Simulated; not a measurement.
Cs$_{2}$SnI$_{6}$:
```xyz
9
Lattice="0.0000 5.9195 5.9195 5.9195 0.0000 5.9195 5.9195 5.9195 0.0000" Properties=species:S:1:pos:R:3 pbc="T T T"
I      2.8847     5.9195     5.9195
I      5.9195     2.8847     5.9195
I      8.9542     5.9195     5.9195
I      5.9195     8.9542     5.9195
I      5.9195     5.9195     2.8847
I      5.9195     5.9195     8.9542
Cs     2.9597     2.9597     2.9597
Cs     8.8792     8.8792     8.8792
Sn     0.0000     0.0000     0.0000
```

r²SCAN (plane waves, PAW) gives a gap of 0.46 eV without spin–orbit coupling, maximum at Γ, minimum at Γ.

Problem. What happens when spin–orbit coupling is switched on?

Solution. The gap drops by 0.10 eV, to 0.36 eV; maximum at Γ, minimum at Γ.

Problem. How large is the spin–orbit splitting of the valence top at Γ?

Solution. The fourfold level lies 0.38 eV above the split-off pair.

Problem. Give the electron effective mass with spin–orbit coupling.

Solution. 0.29 mₑ (isotropic).

Problem. Give the hole effective mass with spin–orbit coupling, band 1 of 2 at the edge.

Solution. 1.3 along [100], 1.1 along [110], 0.97 along [111] (mₑ).

Problem. Give the hole effective mass with spin–orbit coupling, band 2 of 2 at the edge.

Solution. 0.63 along [100], 0.70 along [110], 0.74 along [111] (mₑ).

Space group Fm-3m. The r²SCAN relaxation kept the symmetry of its start; of distortions, only those at the zone centre were tested.

Potentials: the later of the program's two PAW sets.
